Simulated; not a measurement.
An input:

Input:
```yaml
crystal:
  lattice:
    - [4.4856716755, 0.0, 0.0]
    - [-2.2428358377, 3.884705624, 0.0]
    - [0.0, 0.0, 7.338876123]
  atoms:
    - { symbol: Ag, position: [0.3333333333, 0.6666666667, 0.0026131836] }
    - { symbol: Ag, position: [0.6666666667, 0.3333333333, 0.5026131836] }
    - { symbol: I, position: [0.3333333333, 0.6666666667, 0.3772868164] }
    - { symbol: I, position: [0.6666666667, 0.3333333333, 0.8772868164] }
kpoints:
  mp_grid: { grid: [7, 7, 4] }
  band_path:
    path:
      - [[0.0, 0.0, 0.0], [0.5, 0.0, 0.0], [0.3333333333, 0.3333333333, 0.0], [0.0, 0.0, 0.0], [0.0, 0.0, 0.5], [0.5, 0.0, 0.5], [0.3333333333, 0.3333333333, 0.5], [0.0, 0.0, 0.5]]  # Γ-M-K-Γ-A-L-H-A
      - [[0.5, 0.0, 0.5], [0.5, 0.0, 0.0]]  # L-M
      - [[0.3333333333, 0.3333333333, 0.5], [0.3333333333, 0.3333333333, 0.0]]  # H-K
      - [VBM, CBM]
    npoints: 12
basis: { xc_grid: 2 }
hamiltonian:
  xc: lda
  pseudopotentials: { kind: paw }
scf:
  n_extra_bands: 8
  convergence: { dr2_threshold: 0.0000000001 }
  occupations: { method: fixed }
checkpoint: { write: static.run }
output:
  forces: true
  stress: true
  eigenvalues: true
  cutoff_correction: 700 eV
  dos:
    e_range: [-15.0, 12.0]
    de: 0.05
    nscf_kmesh: { grid: [11, 11, 6] }
    projected: { site_lists: { cell: [Ag, I] } }
```

Q: How many symmetry operations and irreducible k-points will the run report?

A: 12 operations, 24 of 196 k-points.

Q: With a cutoff of 420 eV, how many plane waves at Γ?

A: 2539.

It took around 90 core-seconds (rough) on shared server cores.

Space group P6_3mc (wurtzite). The cell was relaxed with LDA under the symmetry of its start; of distortions, only those at the zone centre were tested. No spin polarisation was allowed. Scalar-relativistic: spin–orbit coupling is off unless named, which matters more the heavier the elements.

Potentials: the later of the program's two PAW sets.

The program is a plane-wave DFT code.
